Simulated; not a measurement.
BiSCl: vacancy hop by nudged elastic band

The input file (plane waves):

```yaml
crystal:
  lattice:
    - [7.755683, 0.0, 0.0]
    - [0.0, 7.996034, 0.0]
    - [0.0, 0.0, 9.998295]
  atoms:
    - { symbol: S, position: [0.8234812, 0.12411962, 0.95368822] }
    - { symbol: S, position: [0.68096125, 0.37477399, 0.45006606] }
    - { symbol: S, position: [0.32110289, 0.12253072, 0.54808494] }
    - { symbol: S, position: [0.18060531, 0.37901359, 0.04888739] }
    - { symbol: Bi, position: [0.13940832, 0.124995, 0.86530823] }
    - { symbol: Bi, position: [0.36558283, 0.37201678, 0.36702413] }
    - { symbol: Bi, position: [0.6423007, 0.12288887, 0.63541706] }
    - { symbol: Bi, position: [0.86171222, 0.37589705, 0.12738542] }
    - { symbol: Cl, position: [0.51889722, 0.12477678, 0.19230828] }
    - { symbol: Cl, position: [0.9829173, 0.3756402, 0.69032079] }
    - { symbol: Cl, position: [0.48047628, 0.37432893, 0.80546748] }
    - { symbol: S, position: [0.82256849, 0.62193033, 0.95215832] }
    - { symbol: S, position: [0.68045466, 0.8754483, 0.45436385] }
    - { symbol: S, position: [0.32225176, 0.63017662, 0.54548889] }
    - { symbol: S, position: [0.18357083, 0.87690411, 0.04869636] }
    - { symbol: Bi, position: [0.13933998, 0.62751856, 0.87147731] }
    - { symbol: Bi, position: [0.36154101, 0.87226157, 0.36874072] }
    - { symbol: Bi, position: [0.64273847, 0.62817301, 0.63370202] }
    - { symbol: Bi, position: [0.85648213, 0.87499708, 0.13305946] }
    - { symbol: Cl, position: [0.51305808, 0.62456474, 0.19276996] }
    - { symbol: Cl, position: [0.97633662, 0.87430521, 0.69661224] }
    - { symbol: Cl, position: [0.0186751, 0.62740785, 0.30533451] }
    - { symbol: Cl, position: [0.47851267, 0.87260043, 0.80564765] }
kpoints:
  mp_grid: { grid: [2, 2, 2] }
magnetization:
  spin_polarized: false
scf:
  occupations: { method: fermi_dirac, width: 0.05 }
hamiltonian:
  pseudopotentials: { kind: paw }
  xc: pbe
basis:
  ecutwfc: 420
neb:
  images: 3
  relax_end_points: true
  climbing: true
  f_tol: 0.1
  max_iterations: 40
  order_check: false
  final_atoms:
    - { symbol: S, position: [0.8234812, 0.12411962, 0.95368822] }
    - { symbol: S, position: [0.68096125, 0.37477399, 0.45006606] }
    - { symbol: S, position: [0.32110289, 0.12253072, 0.54808494] }
    - { symbol: S, position: [0.18060531, 0.37901359, 0.04888739] }
    - { symbol: Bi, position: [0.13940832, 0.124995, 0.86530823] }
    - { symbol: Bi, position: [0.36558283, 0.37201678, 0.36702413] }
    - { symbol: Bi, position: [0.6423007, 0.12288887, 0.63541706] }
    - { symbol: Bi, position: [0.86171222, 0.37589705, 0.12738542] }
    - { symbol: Cl, position: [0.51889722, 0.12477678, 0.19230828] }
    - { symbol: Cl, position: [0.9829173, 0.3756402, 0.69032079] }
    - { symbol: Cl, position: [0.48047628, 0.37432893, 0.80546748] }
    - { symbol: S, position: [0.82256849, 0.62193033, 0.95215832] }
    - { symbol: S, position: [0.68045466, 0.8754483, 0.45436385] }
    - { symbol: S, position: [0.32225176, 0.63017662, 0.54548889] }
    - { symbol: S, position: [0.18357083, 0.87690411, 0.04869636] }
    - { symbol: Bi, position: [0.13933998, 0.62751856, 0.87147731] }
    - { symbol: Bi, position: [0.36154101, 0.87226157, 0.36874072] }
    - { symbol: Bi, position: [0.64273847, 0.62817301, 0.63370202] }
    - { symbol: Bi, position: [0.85648213, 0.87499708, 0.13305946] }
    - { symbol: Cl, position: [0.51305808, 0.62456474, 0.19276996] }
    - { symbol: Cl, position: [0.97633662, 0.87430521, 0.69661224] }
    - { symbol: Cl, position: [0.02234708, 1.12197775, 0.30870464] }
    - { symbol: Cl, position: [0.47851267, 0.87260043, 0.80564765] }
```

Run with:

```bash
dft run input.yaml --threads 4 --pin off --max-ram 8192MiB --backend cpu --events-out ev --progress --plain --runs-dir out
```

Origin of the cell: a database entry, scaled a little.

The cell is 1×2×1 cells of BiSCl with one Cl taken out; atom 22 (Cl) hops into the empty site, 3.96 Å away before the end points are relaxed. All atoms were shaken by about 0.02 Å first.

Output (shortened):

```
Warning: neb: disabling space-group detection — the band's intermediate images generally break the endpoint symmetry, so no spatial operation reduces the k-mesh or symmetrises the density, ex […]
Pseudopotentials: kind: paw
Pseudopotential: S, paw, valence charge 6, recommended cutoff 420 eV (normal), S.paw
Pseudopotential: Bi, paw, valence charge 15, recommended cutoff 420 eV (normal), Bi.paw
Pseudopotential: Cl, paw, valence charge 7, recommended cutoff 420 eV (normal), Cl.paw
Functional definition: PBE
  exchange = pbe_x(kappa = kappa, mu = beta*pi^2/3)
  correlation = pbe_c(beta = beta)
parallel-image band execution: 2 concurrent image workers
NEB image 0
Crystal: 23 atoms, lattice volume = 620.041 Å³
Basis set: ecut = 420 eV, 12103 PW (Γ), exchange–correlation on 108×108×144 points (8 copies of the dense FFT grid, shifted against one another)
[… 9 lines left out …]
Initial density: superposition of atomic densities (neutral atoms: chi_scale 0, normalization atom), corrected by the library's trained network
Functional: x = pbe(κ = 0.804, μ = 0.219515), c = pbe(β = 0.066725)
SCF iter   1: F=—  HF=-113958.492288 eV  Δρ=2.69e-3  dr2=1.63e-1
SCF iter   2: F=—  HF=-113958.472495 eV  Δρ=2.08e-3  dr2=7.50e-2  defer=83
SCF iter   3: F=—  HF=-113958.464680 eV  Δρ=1.38e-3  dr2=4.64e-2  defer=83
[… 5 lines left out …]
SCF iter   9: F=—  HF=-113958.456901 eV  Δρ=7.56e-6  dr2=6.69e-7  defer=83
SCF iter  10: F=—  HF=-113958.456901 eV  Δρ=3.58e-6  dr2=1.62e-7  defer=83
SCF iter  11: F=-113958.456901 eV  HF=-113958.456901 eV  Δρ=1.63e-6  dr2=3.48e-8
NEB iter   1: max|band force component| = 8.243e0 eV/Å  barrier→ = 3.2114 eV  barrier← = 3.2115 eV  Δτ_max = 0.2000 Å  (59 SCF iters)
NEB iter   2: max|band force component| = 2.007e0 eV/Å  barrier→ = 1.3769 eV  barrier← = 1.3770 eV  Δτ_max = 0.1951 Å  (31 SCF iters)
NEB iter   3: max|band force component| = 1.113e0 eV/Å  barrier→ = 1.1517 eV  barrier← = 1.1518 eV  Δτ_max = 0.0757 Å  (29 SCF iters)
NEB iter   4: max|band force component| = 6.746e-1 eV/Å  barrier→ = 0.9948 eV  barrier← = 0.9948 eV  Δτ_max = 0.0613 Å  (26 SCF iters)
NEB iter   5: max|band force component| = 2.790e-1 eV/Å  barrier→ = 0.9232 eV  barrier← = 0.9233 eV  CI = image 2  Δτ_max = 0.0473 Å  (26 SCF iters)
NEB iter   6: max|band force component| = 1.438e-1 eV/Å  barrier→ = 0.9031 eV  barrier← = 0.9032 eV  CI = image 2  Δτ_max = 0.0365 Å  (24 SCF iters)
NEB iter   7: max|band force component| = 6.994e-2 eV/Å  barrier→ = 0.8965 eV  barrier← = 0.8966 eV  CI = image 2  Δτ_max = 0.0261 Å  (21 SCF iters)
NEB iter   8: max|band force component| = 6.680e-2 eV/Å  barrier→ = 0.8955 eV  barrier← = 0.8956 eV  CI = image 2  Δτ_max = 0.0000 Å  (7 SCF iters)
--- NEB band (5 images, 8 band iterations, 223 SCF iterations, 98 more in tests of the images' electronic states and relaxations of end points) ---
  forward barrier  = 0.895542 eV
  backward barrier = 0.895604 eV
  lagrangian_above_aufbau_ev (what the smearing adds, to first order; not taken off the barriers): saddle image -0.018259 eV, end points -0.014599 and -0.014178 eV
  climbing image's point = of an order that was not read
  energies are F+E_penalty+E_count in eV, relative to image 0
  image     s (Å)  Δ vs image 0  max|band force component| (eV/Å)
      0    0.0000      0.000000                                 —
      1    1.1139      0.421125                          3.144e-2
  *   2    2.2248      0.895542                          6.680e-2
      3    3.3361      0.420818                          3.158e-2
      4    4.4503     -0.000062                                 —
```

The converged band:

```tsv
image	path over all atoms (Å)	ΔF (eV)	Cl x	y	z (Å)
0	0.00	0.000	0.19	5.00	3.06
1	1.11	0.421	0.23	5.97	3.40
2	2.22	0.896	0.25	7.00	3.58
3	3.34	0.421	0.24	8.02	3.40
4	4.45	0.000	0.19	8.99	3.06
```

Highest image (2), forces in eV/Å:

```xyz
23
Lattice="7.756 0.000 0.000 0.000 7.996 0.000 0.000 0.000 9.998" Properties=species:S:1:pos:R:3:forces:R:3 pbc="T T T" image=2
S     6.363    1.005    9.389   -0.034   -0.031   -0.006
S     5.375    2.998    4.527   -0.002    0.000   -0.019
S     2.463    1.024    5.386    0.014   -0.015    0.013
S     1.269    2.998    0.612   -0.004    0.000    0.014
Bi    1.167    1.018    8.674    0.034   -0.022   -0.001
Bi    2.895    2.998    3.623    0.026    0.000    0.032
Bi    4.944    1.013    6.376   -0.022    0.029   -0.004
Bi    6.427    2.999    1.123    0.020    0.000    0.042
Cl    4.110    1.026    1.827    0.008   -0.002   -0.014
Cl    7.626    2.998    6.935   -0.008    0.000   -0.001
Cl    3.625    2.998    8.148    0.000    0.000    0.001
S     6.363    4.991    9.389   -0.034    0.032   -0.006
S     5.330    6.997    4.721    0.040    0.000   -0.011
S     2.463    4.973    5.386    0.014    0.015    0.013
S     1.338    6.996    0.479   -0.028    0.000    0.043
Bi    1.167    4.979    8.673    0.034    0.022   -0.001
Bi    2.907    6.996    3.614   -0.067    0.000   -0.026
Bi    4.944    4.984    6.376   -0.022   -0.029   -0.004
Bi    6.526    6.996    1.121    0.053    0.000   -0.030
Cl    4.110    4.971    1.827    0.008    0.002   -0.014
Cl    7.708    6.996    7.043   -0.008    0.000    0.005
Cl    0.248    6.996    3.580   -0.024    0.000   -0.030
Cl    3.658    6.996    8.089    0.002    0.000    0.003
```

Barrier of this path: 0.90 eV forwards, 0.90 eV backwards, after 8 band iterations.

Caveats: no moments, though an odd count or open d shells may carry them; no spin-orbit coupling, though heavy elements are present; the k mesh is coarse if the cell is a metal; a small cell with a neutral vacancy and no spin, whose shape can make like sites unlike; the cell is held at a rescaled volume, and strain moves barriers; the hop was drawn among near neighbours and need not be the easiest path; few images and a loose tolerance, and neither the top nor the ends were tested for their order.

It ran for 360 s of wall time on 4 CPU thread(s) of a shared host, from the program's own first density.
